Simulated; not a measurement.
ZrPbO3:
Space group R3c, hexagonal axes (No. 161); a = b = 5.9117 Å, c = 14.6992 Å, α = β = 90.00°, γ = 120.00°

```tsv
atom	site	symmetry	x	y	z
Pb	6a	3.	0.0000	0.0000	0.2878
Zr	6a	3.	0.0000	0.0000	0.0149
O	18b	1	0.1321	0.3472	0.0825
```
(The calculation used a cell of 10 atoms; values per cell refer to that cell.)

Relaxed at zero pressure with DFT-PBE with PAW potentials.

The volume is raised by 3 % and shape and atoms relax at that volume. What pressure results, and how do the axes share the change?

-1.9 GPa; a 0.7 %, b 0.7 %, c 1.5 %; the energy rises by 3 meV/atom.

The gap sampled on the k-mesh is 3.07 eV before. And after?

3.14 eV.

Give the new structure.


Space group R3c, hexagonal axes (No. 161); a = 5.9559 Å, b = 5.9559 Å, c = 14.9164 Å, α = 90.00°, β = 90.00°, γ = 120.00°

| atom | site | symmetry | x | y | z |
|---|---|---|---|---|---|
| Pb | 6a | 3. | 0.0000 | 0.0000 | 0.2927 |
| Zr | 6a | 3. | 0.0000 | 0.0000 | 0.0151 |
| O | 18b | 1 | 0.1562 | 0.3478 | 0.0808 |

The phase is kept; no other phase was compared at this pressure.

The start of the workflow was typed in or built on a structure type; neither database checked (COD, Materials Project) lists it. COD files the formula under space group No. 38, 55. Its standing as an ambient phase is unchecked. Symmetry was held in the PBE relaxation; whether a distortion lowers the energy is not shown. No spin polarisation was allowed. Scalar-relativistic: spin–orbit coupling is off unless named, which matters more the heavier the elements.

Potentials: the earlier of the program's two PAW sets.
